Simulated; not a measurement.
Input file for the program:

Input:
```yaml
crystal:
  lattice:
    - [0.0, 3.4920891628, 3.4920891628]
    - [3.4920891628, 0.0, 3.4920891628]
    - [3.4920891628, 3.4920891628, 0.0]
  atoms:
    - { symbol: Mg, position: [0.0, 0.0, 0.0] }
    - { symbol: In, position: [0.75, 0.75, 0.75] }
    - { symbol: Cu, position: [0.374709854, 0.374709854, 0.374709854] }
    - { symbol: Cu, position: [0.374709854, 0.374709854, 0.8758704379] }
    - { symbol: Cu, position: [0.374709854, 0.8758704379, 0.374709854] }
    - { symbol: Cu, position: [0.8758704379, 0.374709854, 0.374709854] }
kpoints:
  mp_grid: { grid: [10, 10, 10] }
  band_path:
    path:
      - [[0.0, 0.0, 0.0], [0.5, 0.0, 0.5], [0.625, 0.25, 0.625]]  # Γ-X-U
      - [[0.375, 0.375, 0.75], [0.0, 0.0, 0.0], [0.5, 0.5, 0.5], [0.5, 0.25, 0.75], [0.5, 0.0, 0.5]]  # K-Γ-L-W-X
    npoints: 18
hamiltonian:
  xc: r2scan
  pseudopotentials: { kind: paw }
scf:
  n_extra_bands: 12
  convergence: { dr2_threshold: 0.0000000001 }
  occupations: { method: gaussian, width: 0.1 }
checkpoint: { write: metal.run }
output:
  forces: true
  stress: true
  eigenvalues: true
  cutoff_correction: 700 eV
  dos:
    e_range: [-15.0, 12.0]
    de: 0.05
    nscf_kmesh: { grid: [15, 15, 15] }
    projected: { site_lists: { cell: [Cu, In, Mg] } }
```

Output (shortened):

```
Pseudopotential: Mg, paw, valence charge 10
Pseudopotential: In, paw, valence charge 13
Pseudopotential: Cu, paw, valence charge 19
Functional definition: r2SCAN
Crystal: 6 atoms, lattice volume = 85.170 Å³
Basis set: ecut = 500 eV, 2109 PW (Γ), exchange–correlation on 160×160×160 points (64 copies of the dense FFT grid, shifted against one another)
Bands: 62, of which v1, the nominal top of the filled ones, is band 50 counted from 1 (49 counted from 0)
Symmetry: 24 space group operations
Space group: F-43m (ITA 216), of the structure as read, at distance tolerance 4.4e-5 Å
k-points: 47 of 1000 (time reversal used)
SCF iter   1: F=—  HF=-34063.986805 eV  |F-HF|=—  |Δ(HF+E_count)|=         —  Δρ=3.31e-2  dr2=5.69e-1  dr2_τ=8.79e-3  ethr=1.77e-3  ⟨swp⟩=5.8  Hψ=10329  notcnv=0  defer=39
preconditioner: auto → Kerker (q_TF=auto, 2.798 Å⁻¹)
SCF iter   2: F=—  HF=-34063.966892 eV  |F-HF|=—  |Δ(HF+E_count)|=   1.99e-2  Δρ=1.56e-2  dr2=9.15e-2  dr2_τ=4.68e-3  ethr=5.75e-4  ⟨swp⟩=2.0  Hψ=4781  notcnv=0  defer=258
SCF iter   3: F=—  HF=-34063.917943 eV  |F-HF|=—  |Δ(HF+E_count)|=   4.89e-2  Δρ=7.46e-3  dr2=4.20e-2  dr2_τ=1.94e-4  ethr=9.24e-5  ⟨swp⟩=2.0  Hψ=5276  notcnv=0  defer=258
SCF iter   4: F=—  HF=-34063.908670 eV  |F-HF|=—  |Δ(HF+E_count)|=   9.27e-3  Δρ=1.24e-3  dr2=2.94e-3  dr2_τ=2.34e-5  ethr=4.24e-5  ⟨swp⟩=1.0  Hψ=3341  notcnv=0  defer=258
SCF iter   5: F=—  HF=-34063.909068 eV  |F-HF|=—  |Δ(HF+E_count)|=   3.97e-4  Δρ=7.20e-4  dr2=6.72e-4  dr2_τ=3.90e-6  ethr=2.97e-6  ⟨swp⟩=2.0  Hψ=3734  notcnv=0  defer=258
SCF iter   6: F=—  HF=-34063.909061 eV  |F-HF|=—  |Δ(HF+E_count)|=   6.74e-6  Δρ=4.15e-4  dr2=2.31e-4  dr2_τ=3.88e-7  ethr=6.79e-7  ⟨swp⟩=2.0  Hψ=3773  notcnv=0  defer=258
SCF iter   7: F=—  HF=-34063.909027 eV  |F-HF|=—  |Δ(HF+E_count)|=   3.36e-5  Δρ=7.66e-5  dr2=5.01e-6  dr2_τ=9.38e-8  ethr=2.33e-7  ⟨swp⟩=2.0  Hψ=3750  notcnv=0  defer=258
SCF iter   8: F=—  HF=-34063.909044 eV  |F-HF|=—  |Δ(HF+E_count)|=   1.71e-5  Δρ=3.08e-5  dr2=8.74e-7  dr2_τ=5.93e-9  ethr=5.06e-9  ⟨swp⟩=2.0  Hψ=4815  notcnv=0  defer=258
SCF iter  14: F=-34063.909044 eV  HF=-34063.909044 eV  |F-HF|=1.46e-11  |Δ(HF+E_count)|=  2.91e-11  Δρ=1.58e-7  dr2=1.44e-11  dr2_τ=1.37e-13  ethr=1.00e-12  ⟨swp⟩=4.0  Hψ=8763  notcnv=0
SCF 1 converged in 14 iterations: F = -34063.909044 eV  dr2 = 1.44e-11
NSCF: frozen V_eff on 110 k-points
NSCF: frozen V_eff on 120 k-points
SCF converged after 14 iterations
Free energy (F): -34063.909044 eV
Harris-Foulkes:  -34063.909044 eV  (|F-HF|=1.46e-11)
Internal energy: -34063.897517 eV  (E = F + TS)
E sigma→0 (E₀):  -34063.903281 eV
Entropy (-TS):   -0.011528 eV (-1.921 meV/atom)
Estimated correction to a cutoff of 700 eV: -0.006249 eV
Fermi energy:    14.118974 eV
--- Per-component energies (eV) ---
  E_band       = -2007.273947
  E_kinetic    = 1519.734388
  E_local      = -21250.519039  (includes V_loc(G=0)·N_el)
  E_nonlocal   = 2040.160621
  E_hartree    = 9300.276016
  E_xc         = -564.739201
  E_vxc        = -648.399080  (∫ρ·V_xc dr)
  E_paw        = -11190.436716  (= ΣΔE_a)
  E_vpaw       = -2315.689997  (= ΣTr[D̂ρ^β])
  E_aug_tail   = 0.000632  (compensation charges beyond the density's cutoff)
  E_vtau       = 46.885891  (kinetic-family band-sum trace: ∫τ·v_τ [+ j·A + Jᵃ·Aᵃ] dr)
  E_ewald      = -13918.109123
  E_core_change = -0.265094  (= ΣΔE_core)
  E_smearing   = -0.011528  (= −TS)
  E_closure    = 0.000000  (closes the sum)
  Σ components = -34063.909044   (vs F -34063.909044, Δ=0.00e0)
  [band-id]    e_kinetic+e_local+e_nonlocal+2·e_hartree+e_vxc+e_vpaw+e_augmentation_tail+e_vtau = -2007.274553   (vs E_band -2007.273947, Δ=-6.06e-4)
--- Forces (eV/Å), atoms counted from 1 ---
  atom   1  Mg     0.00000000     0.00000000     0.00000000
  atom   2  In     0.00000000     0.00000000     0.00000000
  atom   3  Cu    -0.00034326    -0.00034326    -0.00034326
  atom   4  Cu     0.00034326     0.00034326    -0.00034326
  atom   5  Cu     0.00034326    -0.00034326     0.00034326
  atom   6  Cu    -0.00034326     0.00034326     0.00034326
  max |Σ_I F_I| component: 7.37e-18 eV/Å
--- Stress (GPa, compression-positive) ---
       -0.002507       0.000000       0.000000
        0.000000      -0.002507       0.000000
        0.000000       0.000000      -0.002507
  P = ⅓ Tr σ = -0.0025 GPa (-0.025 kbar)
--- Band table (eV; the first three rows and the last of 47) ---
  k-point 0: bands = ["-102.4639", "-102.4487", "-102.4487", "-102.4487", "-64.6458", "-58.3474", "-58.3086", "-58.3086", "-58.3086", "-58.2971", "-58.2971", "-58.2506", "-58.2506", "-58.2506", "-58.2107", "-58.2107", "-58.2107", "-29.7488", "-29.7488", …
  k-point 1: bands = ["-102.4636", "-102.4490", "-102.4487", "-102.4487", "-64.6459", "-58.3453", "-58.3079", "-58.3077", "-58.3077", "-58.2966", "-58.2966", "-58.2516", "-58.2516", "-58.2506", "-58.2135", "-58.2111", "-58.2111", "-29.7488", "-29.7488", …
  k-point 2: bands = ["-102.4628", "-102.4497", "-102.4487", "-102.4487", "-64.6459", "-58.3396", "-58.3056", "-58.3056", "-58.3055", "-58.2946", "-58.2946", "-58.2547", "-58.2547", "-58.2506", "-58.2217", "-58.2121", "-58.2121", "-29.7488", "-29.7488", …
  k-point 46: bands = ["-102.4565", "-102.4560", "-102.4487", "-102.4487", "-64.6459", "-58.3042", "-58.3036", "-58.2939", "-58.2938", "-58.2770", "-58.2755", "-58.2742", "-58.2723", "-58.2580", "-58.2575", "-58.2210", "-58.2209", "-29.7489", "-29.7488", …
```

Cost: very roughly 3.0 core-minutes on shared cores.

The workflow started from a Materials Project entry (that database holds measured and hypothetical structures alike); the Crystallography Open Database files this formula in space group No. 216, but the cells were not matched. Whether it is the stable phase at ambient conditions was not checked. Symmetry was held in the r²SCAN relaxation; whether a distortion lowers the energy is not shown. No spin polarisation was allowed. Spin–orbit coupling is left out wherever it is not named.

Potentials: the later of the program's two PAW sets.

The program is a plane-wave DFT code.
